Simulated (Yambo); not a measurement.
BSE-type run in Yambo on GeSe₂ (space group I-42d, No. 122), at zero momentum.

Quantum ESPRESSO step (PBE, PseudoDojo standard norm-conserving files, scalar-relativistic):
```
&CONTROL
  calculation = 'nscf'
  pseudo_dir = './pseudo'
  outdir = './out'
/
&SYSTEM
  ibrav = 0
  nat = 6
  ntyp = 2
  ecutwfc = 86.0
  ecutrho = 344.0
  occupations = 'fixed'
  force_symmorphic = .true.
  nbnd = 112
/
&ELECTRONS
  conv_thr = 6.000000000000001e-09
  diago_full_acc = .true.
  diago_thr_init = 1e-08
/
ATOMIC_SPECIES
Ge 72.6300 Ge.upf
Se 78.9710 Se.upf
CELL_PARAMETERS angstrom
 -2.893325022000   2.893325022000   4.808360594000
  2.893325022000  -2.893325022000   4.808360594000
  2.893325022000   2.893325022000  -4.808360594000
ATOMIC_POSITIONS crystal
Ge   0.750000000000   0.250000000000   0.500000000000
Ge   0.000000000000  -0.000000000000   0.000000000000
Se   0.624080136300   0.625000000000   0.499080136300
Se   0.375000000000   0.874080136300   0.999080136300
Se   0.125919863700   0.125000000000   0.500919863700
Se   0.875000000000   0.375919863700   0.000919863700
K_POINTS automatic
4 4 4 0 0 0
```

Yambo input:
```
rim_cut
optics
bse
bss
dipoles
RandQpts= 1000000
RandGvec= 1 Ry
FFTGvecs= 40 Ry
BSKmod= "HARTREE"
BSEmod= "resonant"
BSSmod= "hs"
BSENGexx= 15 Ry
% KfnQP_E
 0.871 | 1.0 | 1.0 |
%
% BSEQptR
 1 | 1 |
%
% BSEBands
 36 | 58 |
%
% BEnRange
 0.0 | 10.7 | eV
%
% BDmRange
 0.15 | 0.15 | eV
%
BEnSteps= 214
% BLongDir
 1.0 | 0.0 | 0.0 |
%
BSHayTrs= -0.02
BSSNEig= 24
WRbsWF
```

From the report:

The dimension is k points × valence × conduction bands = 64 × 11 × 12 = 8448.
```
  [SLEPC] Approach                          : Krylov-Schur
  [SLEPC] Number of requested eigenvalues   :  24
  [SLEPC] Number of eigenvalues        [NEV]:  24
   [K] Dimension                                    :   8448
   [K] Bands                                        :   36   58
   [K] Exchange res                                 : yes
   [K] Correlation res                              : no
   [K] W interaction is bare                        : no
   [K] RL vectors exchange                          :  1079
```

Bands and orbitals come from the standard potentials; the scissor and the G0W0 gaps come from a run at the same geometry on the stringent ones, which hold whole semicore shells in the valence.

Spin-orbit coupling is not included.

Geometry relaxed with PBEsol.

The structure is a Materials Project entry; no match was found in the copy of COD used, and its stability was not checked.
